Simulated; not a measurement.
MoAs$_{4}$Si$_{2}$:
```
CELL_PARAMETERS angstrom
      3.58707     0.00000     0.00000
     -1.79353     3.10649     0.00000
      0.00000     0.00000    46.00000
ATOMIC_POSITIONS crystal
  As 0.33333 0.66667 0.39347
  Si 0.66667 0.33333 0.41717
  As 0.66667 0.33333 0.46773
  Mo 0.00000 0.00000 0.50000
  As 0.66667 0.33333 0.53227
  Si 0.66667 0.33333 0.58283
  As 0.33333 0.66667 0.60653
```
Free-standing layer in the xy plane with vacuum along z and no interaction between images.

Relaxed with r²SCAN+D4.

### Question
All from r²SCAN+D4 in a plane-wave PAW code, unless another level is named. Give the HSE06 ionisation potential.

### Answer
5.13 eV.

### Question
Next, the electron effective mass with spin–orbit coupling, in the valley at K?

### Answer
0.36 mₑ.

### Question
Predict the electron effective mass, in the valley at K.

### Answer
0.44 mₑ.

### Question
Predict the electron affinity (Kohn–Sham).

### Answer
4.34 eV.

### Question
Next, the ionisation potential (Kohn–Sham)?

### Answer
5.02 eV.

Space group P-6m2 (MA2Z4 (prismatic core, outer Z over the empty site)-type). The layer was typed in or built on a layer type; whether it exists free-standing was not checked. The cell was relaxed with r²SCAN+D4 under the symmetry of its start; whether a distortion lowers the energy is not shown. No spin polarisation was allowed. Scalar-relativistic: spin–orbit coupling is off unless named, which matters more the heavier the elements.

Potentials: the later of the program's two PAW sets.

Edges and masses are those of Kohn–Sham bands, whose gap is no quasiparticle gap.
